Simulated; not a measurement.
ZnAgF$_{3}$: energy along a strain

ZnAgF$_{3}$, Pm-3m, a = 3.890 Å (as given, not relaxed at this level: 8.3 GPa). The structure is a COD entry; whether it is the stable form wasn't checked. The program: PBEsol, PAW, 420 eV, Γ-centred 8×8×8 mesh on 5 atoms, Gaussian smearing 0.05 eV; no spin polarisation. Cell vectors (Å): 3.890 0.000 0.000; 0.000 3.890 0.000; 0.000 0.000 3.890. The cell is strained by x per cent times the pattern (1 -1 0 0 0 0) in the order xx yy zz yz xz xy (engineering shears), with fractional coordinates held. y is the free energy over the start, V0 = 11.773 Å³/atom. Symmetry makes y even in x. Points with a strain past 8.5 % were computed too (2) and aren't used here.

```
x (%) y (meV/atom)
-5.00         24.54
 0.00          0.00
 1.25          1.47
 2.50          5.97
 3.75         13.61
 6.25         39.04
 7.50             ?
```

Question: Fit y = c2 x² + c4 x⁴ to the other rows, get the stiffness along the pattern, and predict the missing energy.

Answer: Least squares on the rows shown. y = 0.94933 x² + 0.0012840 x⁴. The clamped-ion stiffness p·C·p = 2 × 9.493 eV × 160.2 / 11.773 Å³ = 258 GPa (second derivative at the start, which stands under stress). At x = 7.50 the fit asked for gives 57.46 meV/atom. The run gave 57.43 meV/atom, so the fit is 0.03 meV/atom too high, a small miss on the scale of the series.

Symmetry holds off the tilts and polar distortions that many cubic perovskites undergo.

Run times: 9 of the runs behind this (PBEsol single point; inputs of 5 atoms) needed 3.7 to 17 s of wall time each (median 13 s), on one thread of Arm Neoverse V2. Launch command: `dft run input.yaml --threads 1 --pin off --max-ram 2560MiB --backend cpu --events-out ev --progress --plain --runs-dir out`. The hosts were shared with other jobs. The program was a development build.
